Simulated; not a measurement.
BaBrF:
Space group P4/nmm, origin choice 1 (No. 129); a = b = 4.5416 Å, c = 7.5982 Å, α = β = γ = 90.00°

```
atom  site  symmetry       x       y       z
----  ----  --------  ------  ------  ------
Ba      2c       4mm  0.5000  0.0000  0.1906
Br      2c       4mm  0.0000  0.5000  0.3516
F       2a      -4m2  0.0000  0.0000  0.0000
```

Relaxed at zero pressure with the unnamed program at the PBE level (PAW).

**Question.** The volume is lowered by 3 % and shape and atoms relax at that volume. What pressure results, and how do the axes share the change?

**Answer.** 1.2 GPa; a -0.9 %, b -0.9 %, c -1.1 %; the energy rises by 3 meV/atom.

**Question.** The gap sampled on the k-mesh is 4.87 eV before. And after?

**Answer.** 4.83 eV.

**Question.** Give the new structure.

**Answer.** 
Space group P4/nmm, origin choice 1 (No. 129); a = 4.4987 Å, b = 4.4987 Å, c = 7.5114 Å, α = 90.00°, β = 90.00°, γ = 90.00°

| atom | site | symmetry | x | y | z |
|---|---|---|---|---|---|
| Ba | 2c | 4mm | 0.5000 | 0.0000 | 0.1925 |
| Br | 2c | 4mm | 0.0000 | 0.5000 | 0.3526 |
| F | 2a | -4m2 | 0.0000 | 0.0000 | 0.0000 |

The phase is kept; no other phase was compared at this pressure.

The workflow started from an entry of the Crystallography Open Database (COD). Whether it is the stable phase at ambient conditions was not checked. Symmetry was held in the PBE relaxation; whether a distortion lowers the energy is not shown. Spin–orbit coupling is left out wherever it is not named.

Potentials: the later of the program's two PAW sets.
